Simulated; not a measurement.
Relaxed-ion elastic tensor of CaTiO$_{3}$ (cubic perovskite, Pm-3m) in GPa (Voigt order), PBE (plane waves, PAW); density 3.86 g/cm³, 11.70 Å³ per atom.

|  | 1 | 2 | 3 | 4 | 5 | 6 |
|---|---|---|---|---|---|---|
| 1 | 332 | 97.9 | 97.9 | 0.0 | 0.0 | 0.0 |
| 2 | 97.9 | 332 | 97.9 | 0.0 | 0.0 | 0.0 |
| 3 | 97.9 | 97.9 | 332 | 0.0 | 0.0 | 0.0 |
| 4 | 0.0 | 0.0 | 0.0 | 95.8 | 0.0 | 0.0 |
| 5 | 0.0 | 0.0 | 0.0 | 0.0 | 95.8 | 0.0 |
| 6 | 0.0 | 0.0 | 0.0 | 0.0 | 0.0 | 95.8 |

Problem. Is the crystal mechanically stable?

Solution. Yes: the smallest eigenvalue of C is 95.8 GPa.

Problem. Work out the Voigt, Reuss and Hill averages.

Solution. K_V = 176, K_R = 176, K_H = 176; G_V = 104, G_R = 103, G_H = 104 GPa.

Problem. Give Young's modulus, Poisson's ratio, Pugh's ratio and the universal anisotropy index.

Solution. E = 9KG/(3K + G) = 260 GPa; ν = 0.25; K/G = 1.69 (near the Pugh limit of 1.75, no verdict); A_U = 5G_V/G_R + K_V/K_R − 6 = 0.05.

Problem. Estimate the sound speeds and the Debye temperature.

Solution. v_l = √((K + 4G/3)/ρ) = 9030 m/s, v_t = √(G/ρ) = 5190 m/s, mean 5760 m/s; Θ = (h/k)(3n/4πV)^(1/3) v_m = 756 K.

Problem. Give the Zener ratio and Young's modulus along [100], [110] and [111].

Solution. A = 2C44/(C11 − C12) = 0.82; 1/E = S11 − 2(S11 − S12 − S44/2)Γ with Γ = 0, 1/4, 1/3 gives 288, 253, 243 GPa.

The cell is a constructed one: a structure type filled with these elements; the Crystallography Open Database files this formula in space group No. 221, but the cells were not matched. Its standing as an ambient phase is unchecked. The cell was relaxed with PBE under the symmetry of its start. At this level the phase is dynamically unstable (imaginary phonons). The run is not spin-polarised.

Potentials: the later of the program's two PAW sets.
